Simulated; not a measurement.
PbI$_{2}$:
Space group P-3m1 (No. 164); a = b = 4.594 Å, c = 7.128 Å, α = β = 90.00°, γ = 120.00°

```csv
atom,site,symmetry,x,y,z
Pb,1a,-3m.,0.0000,0.0000,0.0000
I,2d,3m.,0.3333,0.6667,0.2624
```

Relaxed with r²SCAN+D4.

Decompose the optical modes at the zone centre into irreducible representations, and say which are infrared and Raman allowed.

Point group -3m: Γ_opt = A1g + A2u + Eg + Eu. Infrared: A2u, Eu. Raman: A1g, Eg.

Assign frequencies (DFPT, r²SCAN+D4 (plane waves, PAW); without the LO–TO term).

Eu 56, Eg 76, A1g 94, A2u 112 cm⁻¹.

The r²SCAN+D4 relaxation kept the symmetry of its start; of distortions, only those at the zone centre were tested. Spin–orbit coupling is left out wherever it is not named.

Potentials: the later of the program's two PAW sets.
